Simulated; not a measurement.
CdS (wurtzite, P6_3mc) at seven volumes, DFT-PBEsol with PAW potentials, shape and atoms relaxed at each. One row is withheld.

```json
[
 {"V (Å³/atom)": "22.487", "P (GPa)": "7.17", "gap on the k-mesh (eV)": "1.29"},
 {"V (Å³/atom)": "23.229", "P (GPa)": "?", "gap on the k-mesh (eV)": "?"},
 {"V (Å³/atom)": "23.970", "P (GPa)": "2.00", "gap on the k-mesh (eV)": "1.16"},
 {"V (Å³/atom)": "24.711", "P (GPa)": "0.00", "gap on the k-mesh (eV)": "1.09"},
 {"V (Å³/atom)": "25.453", "P (GPa)": "-1.69", "gap on the k-mesh (eV)": "1.03"},
 {"V (Å³/atom)": "26.194", "P (GPa)": "-3.12", "gap on the k-mesh (eV)": "0.96"},
 {"V (Å³/atom)": "26.935", "P (GPa)": "-4.33", "gap on the k-mesh (eV)": "0.90"}
]
```

Problem. Fit the shown pressures and predict the withheld one.

Solution. Third-order Birch–Murnaghan: P = (3/2)B₀(x^(7/2) − x^(5/2))[1 + (3/4)(B′ − 4)(x − 1)] with x = (V₀/V)^(2/3). Least squares on the six rows gives V₀ = 24.712 Å³/atom, B₀ = 61.19 GPa, B′ = 4.58. At V = 23.229, x = 1.0421 and P = 4.36 GPa. The run itself gave 4.37 GPa.

Problem. Do the same for the gap.

Solution. A parabola in y = ln(V/V₀) gives E_g = 1.09 + (-2.2)y + (-1)y² eV; at y = -0.0619 that is 1.22 eV. The run gave 1.22 eV.

Symmetry was held in the PBEsol relaxation. Scalar-relativistic: spin–orbit coupling is off unless named, which matters more the heavier the elements.

Potentials: the earlier of the program's two PAW sets. The files were generated under PBE; for other functionals the program regenerates the frozen cores, and for LDA and PBEsol the local potential too.
